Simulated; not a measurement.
Relaxed candidate structures of Ag2O:

A. Cmcm (No. 63), oS12; a = 4.4031 Å, b = 5.7006 Å, c = 7.2869 Å, α = β = γ = 90.00°; Ag 4b (0.000, 0.500, 0.000); Ag 4c (0.000, 0.104, 0.750); O 4c (0.000, 0.319, 0.250)

B. Pn-3m, origin choice 1 (No. 224), cP6; a = b = c = 4.708 Å, α = β = γ = 90.00°; Ag 4c (0.750, 0.750, 0.750); O 2a (0.000, 0.000, 0.000)

Problem. Put the candidates in order of energy per atom, lowest first, for PBEsol (plane waves to 420 eV, PAW, scalar-relativistic).

Solution. B (reference, the lowest among the structures calculated here), A (+0.03 eV/atom)

Each run could gain symmetry but not lose that of its start, so entries can be saddle points. From databases, or of a type measured for this composition: Pn-3m, cP6; the others are generated cells (placed on structure types, drawn at random, substituted or restacked) that were not matched to a known phase here. Static energies at zero pressure. No spin polarisation in the result. The d or f electrons are treated with no Hubbard U.
